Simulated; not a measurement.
Starting cell, K2HgO2 (space group I4/mmm):

```xyz
5
Lattice="-1.9451 1.9451 6.9324 1.9451 -1.9451 6.9324 1.9451 1.9451 -6.9324" Properties=species:S:1:pos:R:3 pbc="T T T"
K      0.0000     0.0000     9.2823
K      0.0000     0.0000     4.5826
Hg     0.0000     0.0000     0.0000
O      0.0000     0.0000    11.9033
O      0.0000     0.0000     1.9616
```

In each cell atom 5 (O, nearest neighbour Hg at 1.962 Å; its periodic images, 3.9 Å or more away, move with it) moves by s·(0.000, 0.000, 1.000) (along Cartesian z), the rest being held.

The numbers are results of PBEsol (plane waves to 420 eV, PAW, scalar-relativistic), not measurements. k mesh 10×10×10 (Γ-centred), Fermi-Dirac smearing 0.05 eV. Energies are smeared free energies. K2HgO2 was relaxed with its symmetry unable to fall. Spin-orbit coupling is left out, though Hg is heavy. ΔE is measured from the undisplaced structure.

```tsv
s (Å)	ΔE (meV/cell)
-0.200	withheld
-0.160	351
-0.120	184
-0.080	76
-0.040	18
0.000	0
0.040	16
0.080	59
0.120	125
0.160	211
0.200	312
```

### Question
Fit a polynomial form (powers 2, 3, 4) to the given rows and predict ΔE at s = -0.200.

### Answer
Least squares on the 10 given rows: ΔE = (10470)·s² + (-17130)·s³ + (18950)·s⁴, in meV/cell with s in Å; root-mean-square residual 0.3 meV/cell. At -0.200 the fit gives 586 meV/cell; the calculation gives 589 meV/cell, so the extrapolation is off by -3 (-0.5 %). The quadratic term alone would give 419 meV/cell.

(A displaced cell: forces are minus the slopes of the energy, force constants its curvatures, and phonons follow from these.)
